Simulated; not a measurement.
# From formation energies to a reaction energy: Sn3O2

Computed with DFT PBE, scalar-relativistic, plane waves, PAW. All cells share a 420 eV cutoff and Γ-centred k meshes spaced about 0.3 Å⁻¹ or finer (0.25 for metals, 2π included). No spin polarisation.

Energies over the elements count from the elements' standard structures at the same level (O₂ as a molecule), with no fitted energy shifts. The references include grey tin.

All energies are static (0 K, no zero-point motion). No dispersion correction is applied, so the spacing and binding between layers, chains or molecules are poorly described (Sn3O2 P4/nmm, SnO P4/nmm).

A trial structure of Sn3O2 (reached from: a cell proposed by chemical analogy; relaxed: space group P4/nmm (No. 129), a = 3.786 Å, c = 14.807 Å) has a formation energy of -0.922 eV/atom. At its composition the lowest mixture among the elements and 5 reference phases computed alike (others may be missing) consists of these:

| phase | source | ΔE_f (eV/atom) |
| --- | --- | --- |
| Sn (solid) | element | 0.000 |
| SnO (P4/nmm) | COD | -1.261 |

Task: Write the balanced decomposition and find its energy per atom, per formula unit and per mole of formula units.

Result: Balancing Sn and O gives Sn3O2 → Sn + 2 SnO. The left side holds 5 atoms, and the products take 1/5 (Sn) and 4/5 (SnO) of them. The mixture therefore lies at 1/5 × (0.000) + 4/5 × (-1.261) = -1.009 eV/atom. The reaction energy is -1.009 − (-0.922) = -0.087 eV/atom. Times 5 atoms that is -0.435 eV per Sn3O2, and times 96.485 it is -42 kJ per mole of Sn3O2. Decomposition is downhill, so the trial structure is unstable against this mixture.
